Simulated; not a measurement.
Single points with r2SCAN, PAW, spin-restricted, at the geometries given.

Task: Rank them by the largest force on an atom, smallest first.
A.
LaAg4 (500 eV, 6×6×5 mesh on the cell that ran, as a rule the primitive one, gaussian 0.0976 eV)
```cif
data_structure
_symmetry_space_group_name_H-M 'Cmcm'
_symmetry_Int_Tables_number 63
_cell_length_a 6.7604
_cell_length_b 10.9958
_cell_length_c 6.5280
_cell_angle_alpha 90.000
_cell_angle_beta 90.000
_cell_angle_gamma 90.000
_cell_volume 485.27
loop_
_atom_site_label
_atom_site_type_symbol
_atom_site_symmetry_multiplicity
_atom_site_Wyckoff_symbol
_atom_site_fract_x
_atom_site_fract_y
_atom_site_fract_z
_atom_site_occupancy
La1 La 4 c 0.50000 0.23467 0.25000 1
Ag1 Ag 4 c 0.50000 0.64879 0.25000 1
Ag2 Ag 4 c 0.50000 0.89093 0.25000 1
Ag3 Ag 8 e 0.21860 0.00000 0.00000 1
```
B.
RbLaS2 (500 eV, 7×7×7 mesh on the cell that ran, as a rule the primitive one, fermi-dirac 0.1 eV)
```cif
data_structure
_symmetry_space_group_name_H-M 'R-3m:H'
_symmetry_Int_Tables_number 166
_cell_length_a 4.3194
_cell_length_b 4.3194
_cell_length_c 22.2084
_cell_angle_alpha 90.000
_cell_angle_beta 90.000
_cell_angle_gamma 120.000
_cell_volume 358.84
loop_
_atom_site_label
_atom_site_type_symbol
_atom_site_symmetry_multiplicity
_atom_site_Wyckoff_symbol
_atom_site_fract_x
_atom_site_fract_y
_atom_site_fract_z
_atom_site_occupancy
S1 S 6 c 0.33333 0.66667 0.90385 1
La1 La 3 b 0.66667 0.33333 0.83333 1
Rb1 Rb 3 a 0.00000 0.00000 0.00000 1
```
C.
Cs2SrYCl6 (500 eV, 6×6×6 mesh on the cell that ran, as a rule the primitive one, fermi-dirac 0.1 eV)
Space group Fm-3m (No. 225). a = 10.978 Å, b = 10.978 Å, c = 10.978 Å, α = 90.00°, β = 90.00°, γ = 90.00°
| atom | site | symmetry | x | y | z |
| --- | --- | --- | --- | --- | --- |
| Cs | 8c | -43m | 0.2500 | 0.7500 | 0.7500 |
| Y | 4a | m-3m | 0.0000 | 0.0000 | 0.0000 |
| Cl | 24e | 4m.m | 0.2439 | 0.0000 | 0.0000 |
| Sr | 4b | m-3m | 0.5000 | 0.0000 | 0.0000 |

Result: C (0.12 eV/Å), A (0.23 eV/Å), B (0.50 eV/Å).

Origins: Cs2SrYCl6, a known structure type with other elements, at an estimated volume; RbLaS2, a known structure type with other elements, at an estimated volume; LaAg4, a known structure type with other elements, at an estimated volume. Caveats for one or more cells: many states at the Fermi level without spin polarisation, so a magnetic state may lie lower.

Time and hardware: 3 timed runs behind this (inputs of 4 to 10 atoms) took 33 s to 5.3 min of wall time each, on one thread (processor not recorded). The program was a development build.
